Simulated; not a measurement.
Task: BRh (NiAs type, P6_3/mmc) is relaxed with plane-wave PAW PBE. What lattice parameters of the conventional cell result?

Result: a = 3.377 Å, c = 4.147 Å.

Task: Is it a metal or does it have a gap at this level?

Result: No gap at this level.

The workflow started from a Materials Project entry (that database holds measured and hypothetical structures alike); the Crystallography Open Database copy checked does not list it. Its standing as an ambient phase is unchecked. Symmetry was held in the PBE relaxation; whether a distortion lowers the energy is not shown. No spin polarisation was allowed. Spin–orbit coupling is left out wherever it is not named.

Potentials: the later of the program's two PAW sets.
